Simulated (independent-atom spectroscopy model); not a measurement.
**X-ray reflectivity of Nb₂O₅ / SiO₂ / SiC**

Simulated: specular X-ray reflectivity by Parratt recursion with Névot-Croce roughness and Henke factors; no beam divergence or background; θ is the grazing angle of incidence, not 2θ. Photon energy 10000 eV; layers from the top.

| layer | density (g/cm³) | thickness (nm) | roughness of its top (nm) |
| --- | --- | --- | --- |
| Nb₂O₅ | 4.17 | 50.8 | 0.72 |
| SiO₂ | 2.1 | 43.2 | 0.64 |
| SiC | 3.21 | substrate | 0.77 |

(θ (°), log₁₀ R): (0.060, -0.01), (0.070, -0.01), (0.080, -0.01), (0.090, -0.01), (0.100, -0.01), (0.110, -0.01), (0.120, -0.02), (0.130, -0.02), (0.140, -0.02), (0.150, -0.02), (0.160, -0.03), (0.170, -0.03), (0.180, -0.03), (0.190, -0.04), (0.200, -0.05), (0.210, -0.06), (0.220, -0.09), (0.230, -0.25), (0.240, -0.73), (0.250, -0.57), (0.260, -0.85), (0.270, -1.47), (0.280, -0.90), (0.290, -1.15), (0.300, -1.39), (0.310, -1.74), (0.320, -1.76), (0.330, -1.27), (0.340, -1.39), (0.350, -2.06), (0.360, -2.11), (0.370, -2.00), (0.380, -1.96), (0.390, -1.71), (0.400, -1.80), (0.410, -2.54), (0.420, -2.59), (0.430, -2.12), (0.440, -2.18), (0.450, -2.21), (0.460, -2.18), (0.470, -2.54), (0.480, -3.44), (0.490, -2.46), (0.500, -2.27), (0.510, -2.47), (0.520, -2.66), (0.530, -2.72), (0.540, -3.19), (0.550, -3.23), (0.560, -2.59), (0.570, -2.50), (0.580, -2.80), (0.590, -3.20), (0.600, -3.21), (0.610, -3.44), (0.620, -3.27), (0.630, -2.82), (0.640, -2.76), (0.650, -3.10)

The reflectivity stays below one half from 0.24° on. Away from its ends the grid shows 9 minima deeper than 0.02 in log₁₀ R, and log₁₀ R is -3.1 at 0.65°. Above the critical angle this step would barely resolve the fastest fringes.
